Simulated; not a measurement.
A generated cell, not matched to a known phase here, of Mg2S: Fm-3m (No. 225), cF12, anti-fluorite type; a = b = c = 6.4708 Å, α = β = γ = 90.00°; S 4a (0.000, 0.000, 0.000); Mg 8c (0.250, 0.250, 0.250). Level of theory: PBE (plane waves to 420 eV, PAW, scalar-relativistic). Element references, the lowest calculated here: S (Fddd), Mg (P6₃/mmc).

Total energies (eV/atom, σ → 0; comparable only within this code, potentials and settings):

| phase | E (eV/atom) |
|---|---|
| Mg2S (Fm-3m) | -1583.509 |
| S (Fddd) | -902.059 |
| Mg (P6₃/mmc) | -1923.804 |
| MgS (Fm-3m) | -1414.374 |

Task: What is the formation energy of this Fm-3m form of Mg2S from the elements?

Result: E_f = -1583.509 − [2 × (-1923.804) + 1 × (-902.059)] / 3 = -0.29 eV/atom (-0.9 eV per formula unit).

Task: How does this cell stand against the other phases calculated?

Result: It lies 0.68 eV/atom above their hull: Mg2S → Mg + MgS (MgS Fm-3m, Mg P6₃/mmc) releases that much. A lower structure of this composition may exist.

Hull of the energies calculated here, no anion corrections, zero temperature, no zero-point energy; an uncalculated phase could lie lower. Values are rounded to 0.01 eV/atom. Not shown to be the ambient phase of their composition (a lower form may be missing, and a cell relaxed within its start's symmetry can be a saddle point): Mg2S (Fm-3m). The compounds carry no spin polarisation.
